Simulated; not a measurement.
ZnSe (zinc blende, F-43m) at seven volumes, PBEsol (plane waves, PAW), scaled uniformly. One row is withheld.

| V (Å³/atom) | P (GPa) | gap on the k-mesh (eV) |
|---|---|---|
| 20.338 | ? | ? |
| 21.009 | 4.64 | 1.49 |
| 21.679 | 2.13 | 1.36 |
| 22.350 | 0.00 | 1.23 |
| 23.020 | -1.80 | 1.12 |
| 23.691 | -3.32 | 1.01 |
| 24.361 | -4.61 | 0.91 |

### Question
Fit the shown pressures and predict the withheld one.

### Answer
P = (3/2)B₀(x^(7/2) − x^(5/2))[1 + (3/4)(B′ − 4)(x − 1)] with x = (V₀/V)^(2/3). Least squares on the six rows gives V₀ = 22.350 Å³/atom, B₀ = 65.1 GPa, B′ = 4.57. At V = 20.338, x = 1.0649 and P = 7.62 GPa. The run itself gave 7.62 GPa.

### Question
Do the same for the gap.

### Answer
A parabola in y = ln(V/V₀) gives E_g = 1.23 + (-4.0)y + (3)y² eV; at y = -0.0943 that is 1.63 eV. The run gave 1.62 eV.

The cell was relaxed with PBEsol under the symmetry of its start. Scalar-relativistic: spin–orbit coupling is off unless named, which matters more the heavier the elements.

Potentials: the earlier of the program's two PAW sets. The files were generated under PBE; for other functionals the program regenerates the frozen cores, and for LDA and PBEsol the local potential too.
